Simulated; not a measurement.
RbGdSe2:
```xyz
4
Lattice="2.1349 1.2326 7.9490 -2.1349 1.2326 7.9490 0.0000 -2.4651 7.9490" Properties=species:S:1:pos:R:3 pbc="T T T"
Rb     0.0000     0.0000     0.0000
Gd     0.0000     0.0000    11.9235
Se     0.0000     0.0000    18.3030
Se     0.0000     0.0000     5.5439
```
The run started spin-polarised and ended ferromagnetic.

Relaxed with plane-wave PAW r²SCAN. Indices refer to the conventional cell of R-3m, a = b = 4.2697 Å, c = 23.8469 Å, α = β = 90.00°, γ = 120.00°.

Problem. Simulate the powder diffraction pattern (Co Kα, λ = 1.79026 Å; lines above 1 %) up to 2θ = 90°.

Solution. Simulated powder pattern, Co Kα, λ = 1.79026 Å (kinematic, ideal powder, no thermal factors, no anomalous dispersion; the 30 strongest lines at most, above 1 %, up to 2θ = 90°):

| 2θ (°) | d (Å) | I/Imax (%) | hkl |
|---|---|---|---|
| 12.93 | 7.949 | 28 | (0003) |
| 26.03 | 3.974 | 5.2 | (0006) |
| 28.36 | 3.654 | 2.4 | (1 0 -1 1) |
| 29.36 | 3.532 | 6.4 | (0 1 -1 2) |
| 33.10 | 3.142 | 100 | (1 0 -1 4) |
| 41.87 | 2.505 | 11 | (1 0 -1 7) |
| 45.38 | 2.321 | 33 | (0 1 -1 8) |
| 49.58 | 2.135 | 35 | (1 1 -2 0) |
| 51.46 | 2.062 | 5.8 | (1 1 -2 3) |
| 53.06 | 2.004 | 5.3 | (1 0 -1 10) |
| 53.54 | 1.987 | 4.6 | (0 0 0 12) |
| 56.84 | 1.881 | 4.0 | (1 1 -2 6) |
| 57.19 | 1.870 | 6.9 | (0 1 -1 11) |
| 58.67 | 1.827 | 1.0 | (2 0 -2 2) |
| 60.92 | 1.766 | 18 | (0 2 -2 4) |
| 66.85 | 1.625 | 3.0 | (0 2 -2 7) |
| 68.53 | 1.590 | 1.5 | (0 0 0 15) |
| 69.46 | 1.571 | 9.7 | (2 0 -2 8) |
| 70.70 | 1.547 | 4.4 | (0 1 -1 14) |
| 75.56 | 1.461 | 1.9 | (0 2 -2 10) |
| 75.96 | 1.455 | 10 | (1 1 -2 12) |
| 79.03 | 1.407 | 2.8 | (2 0 -2 11) |
| 80.71 | 1.382 | 2.5 | (1 0 -1 16) |
| 82.27 | 1.361 | 16 | (2 1 -3 4) |
| 85.01 | 1.325 | 1.5 | (0 0 0 18) |
| 87.62 | 1.293 | 3.1 | (2 1 -3 7) |
| 89.18 | 1.275 | 4.8 | (1 1 -2 15) |

The first step of the workflow began from a Materials Project structure, measured or hypothetical; the Crystallography Open Database files this formula in space group No. 166, but the cells were not matched. Its standing as an ambient phase is unchecked. The r²SCAN relaxation kept the symmetry of its start; its stability against distortions is not shown here. Spin order of the final state: ferromagnetic, chosen from 4 collinear starts compared on coarse meshes (ties went to the first, and starts can fall back to one state), not a proven ground state. The 4f shell is in the valence, and the state reached may lie above the lowest one. Other orbital occupations within this spin state were not tried. No Hubbard U is applied. Scalar-relativistic: spin–orbit coupling is off unless named, which matters more the heavier the elements.

Potentials: the later of the program's two PAW sets.
